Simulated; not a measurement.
Problem. Each is relaxed and computed with r²SCAN (plane waves, PAW). Which is the only metal?
(A) SiO2, P6_222 (Si on 3c, O on 6j)
(B) SiC, Pnma (Si on 4c, C on 4c)
(C) HfSiO4, I4_1/amd (O on 16h, Si on 4b, Hf on 4a)
(D) SiGe, P4/nmm (Ge on 2c, Si on 2a)

Solution. D, SiGe, P4/nmm (Ge on 2c, Si on 2a). SiGe: metal; SiO2: gap 6.29 eV (indirect); SiC: gap 3.02 eV (indirect); HfSiO4: gap 6.00 eV (indirect). Constructed cells (a structure type filled with these elements, in neither database checked): SiGe, P4/nmm (Ge on 2c, Si on 2a). Typed or built starts, not in the databases checked: SiC, Pnma (Si on 4c, C on 4c). Not the usual ambient phase: SiO2, P6_222 (Si on 3c, O on 6j); SiC, Pnma (Si on 4c, C on 4c). Weakly bound layers, chains or molecules computed without a dispersion correction, so cells and soft constants are ill determined: SiGe, P4/nmm (Ge on 2c, Si on 2a). All cells were relaxed under the symmetry of their starts (and spin orders); stability against distortions was not tested throughout. Rows with no word on spin ran without spin polarisation. Spin–orbit coupling is left out wherever it is not named.

Potentials: the later of the program's two PAW sets.
